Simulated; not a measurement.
Question: Write an input for a single-point calculation of RaAl3 with PBEsol (scalar-relativistic), a cutoff of 600 eV (density cutoff 5 times that), a Γ-centred 6×6×6 mesh and Gaussian smearing of 0.05 eV, without spin polarisation. Forces, stress and eigenvalues are wanted. The structure:
```
CELL_PARAMETERS angstrom
-2.3530516905 2.3530516905 5.2412902939
2.3530516905 -2.3530516905 5.2412902939
2.3530516905 2.3530516905 -5.2412902939
ATOMIC_POSITIONS crystal
Ra 0.0000000000 0.0000000000 0.0000000000
Al 0.5000000000 0.5000000000 0.0000000000
Al 0.7500000000 0.2500000000 0.5000000000
Al 0.2500000000 0.7500000000 0.5000000000
```

Answer: 
```yaml
crystal:
  lattice:
    - [-2.3530516905, 2.3530516905, 5.2412902939]
    - [2.3530516905, -2.3530516905, 5.2412902939]
    - [2.3530516905, 2.3530516905, -5.2412902939]
  atoms:
    - { symbol: Ra, position: [0.0, 0.0, 0.0] }
    - { symbol: Al, position: [0.5, 0.5, 0.0] }
    - { symbol: Al, position: [0.75, 0.25, 0.5] }
    - { symbol: Al, position: [0.25, 0.75, 0.5] }
basis:
  ecutwfc: 600
  ecutrho_ratio: 5
kpoints:
  mp_grid: { grid: [6, 6, 6] }
hamiltonian:
  xc: pbesol
scf:
  occupations: { method: gaussian, width: 0.05 }
output:
  forces: true
  stress: true
  eigenvalues: true
```

Run as written, it has 29 valence electrons, 3877 plane waves at Γ, 16 symmetry operations and 30 irreducible k-points; it took 7 SCF iterations in all. 

The structure was built from a prototype; whether the compound forms in it isn't claimed.

Time and hardware: the PBEsol single point behind this (4 atoms in its input) took 5.3 s on 4 threads (processor not recorded). The program was a development build.
